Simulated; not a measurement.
## Screening candidate structures of ScTiF5

All numbers below come from DFT PBE, scalar-relativistic, plane waves, PAW. The screen uses 420 eV, coarse Γ-centred meshes (up to 0.6 Å⁻¹ on the start cell), Gaussian smearing of 0.15 eV, tolerances of 0.08 eV/Å and 0.8 GPa and 16 steps at most, with the symmetry of each start kept. Magnetic atoms start with parallel moments. Energies are free energies per atom, good to about 0.1 eV/atom between metallic cells, end volumes are rough, and groups of ends are read at 0.1 Å.

The candidates are structure types from databases with the species swapped, cells proposed by chemical analogy and random cells on Wyckoff sites, with guessed sizes. Not shown: 4 further candidates, unfinished, in doubt or set aside.

```
 #                   made from                       sites  V start (Å³/atom)
 1  proposed by analogy (Immm)  Sc 2c; Ti 2a; F 4i, 2b, 4g               13.0
 2         BaYF5 cell (P4/mmm)      Sc 1d; Ti 1a; F 4i, 1b               11.3
 3        random sites (P-4m2)      Sc 1b; Ti 1c; F 4k, 1d               12.7
 4       YbIn5Rh cell (P4/mmm)      Sc 1b; Ti 1a; F 1c, 4i               12.4
 5       random sites (P6/mmm)      Sc 1b; Ti 1a; F 3g, 2d               13.9
 6  proposed by analogy (C2/c)  Sc 4c; Ti 4d; F 8f, 8f, 4e               12.7
 7         random sites (Pmmm)  Sc 1f; Ti 1a; F 2q, 1d, 2k               14.0
 8       random sites (P4/mmm)      Sc 1d; Ti 1a; F 4n, 1c               15.8
 9        random sites (F-43m)     Sc 4a; Ti 4d; F 16e, 4c               12.6
10       random sites (P4/mmm)      Sc 1d; Ti 1a; F 4j, 1c               13.8
11       CeIn5Ir cell (P4/mmm)      Sc 1a; Ti 1b; F 4i, 1c               12.5
12       ZnAsPt5 cell (P4/mmm)      Sc 1c; Ti 1b; F 4i, 1a               12.0
13  proposed by analogy (Immm)  Sc 2a; Ti 2c; F 4i, 2b, 4g               13.0
14       random sites (P6/mmm)      Sc 1a; Ti 1b; F 3g, 2e               12.5
15         random sites (Cmmm)      Sc 2c; Ti 2d; F 8q, 2b               15.4
```

Question: Rank the ends, and say which starts fall together.

Answer: The lowest end has space group C2/c (No. 15) and 14.6 Å³/atom; only candidate 6 reaches it. The lowest start before relaxing, candidate 13, ends close behind. 2 other ends lie within 0.1 eV/atom of it, so the top isn't resolved yet.

```
 #  E start (eV/atom)  E end (eV/atom)  end group  V end (Å³/atom)       finished  same end as
 6               0.12             0.00       C2/c             14.6            yes            -
13               0.11             0.01       Immm             15.0            yes            -
 1               0.12             0.03       Immm             14.8            yes            -
12               0.38             0.26     P4/mmm             10.4            yes            -
 2               0.31             0.26     P4/mmm             10.4            yes           12
15               6.56             0.37       Cmmm             15.6  stopped early            -
11               0.53             0.37     P4/mmm             10.6            yes            -
 4               0.53             0.38     P4/mmm             11.2            yes            -
 7               9.18             0.83       Pmmm             17.1  stopped early            -
 3               8.61             0.89      P-4m2             17.5  stopped early            -
14               2.34             0.95     P6/mmm             17.9            yes            -
 9              19.62             1.72      F-43m             33.7  stopped early            -
 8               7.39             2.47     P4/mmm             16.2  stopped early            -
10              10.73             2.49     P4/mmm             13.5  stopped early            -
 5               6.63             3.62     P6/mmm             29.8            yes            -
```

Energies count from the lowest end; groups are read at 0.1 Å. Cells stopped early, at the step cap or the time limit, are upper bounds. Ends are matched loosely, so a merged end can be a slightly distorted copy, and ends listed apart can be strained forms of one structure.

Other magnetic orders may lie lower. The runs shown took about 13 CPU minutes on Intel(R) Xeon(R) 6975P-C (Granite Rapids), a shared host. Some types were kept out of the candidates beforehand, so the set may lack a known form.
